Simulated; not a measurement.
Here is the system:

MoN:
```
MoN
1.0
    2.84401     0.00000     0.00000
   -1.42200     2.46298     0.00000
    0.00000     0.00000     2.82580
Mo N
1 1
Direct
  0.00000   0.00000   0.00000
  0.66667   0.33333   0.50000
```

This is the PBEsol-relaxed structure.

Q: All from PBEsol in a plane-wave PAW code, unless another level is named. Give the electronic character.

A: metallic (no gap).

Q: Give the density of states at the Fermi level.

A: 0.53 states/eV per atom (mean over ±0.08 eV).

Q: Give the formation energy from the elements (no fitted shifts).

A: -0.50 eV/atom.

Q: What about the gap with spin–orbit coupling?

A: none (metallic).

Space group P-6m2. The first step of the workflow began from a Materials Project structure, measured or hypothetical; the Crystallography Open Database copy checked does not list it. COD files the formula under space group No. 186. Whether it is the stable phase at ambient conditions was not checked. Symmetry was held in the PBEsol relaxation; its stability against distortions is not shown here. No spin polarisation was allowed. With an odd number of electrons in the cell and no spin polarisation, the count alone makes it a metal. The references are the lowest solids computed at this level, not always the standard phases (solids in place of the gases). Scalar-relativistic: spin–orbit coupling is off unless named, which matters more the heavier the elements.

Potentials: the earlier of the program's two PAW sets. The files were generated under PBE; for other functionals the program regenerates the frozen cores, and for LDA and PBEsol the local potential too.
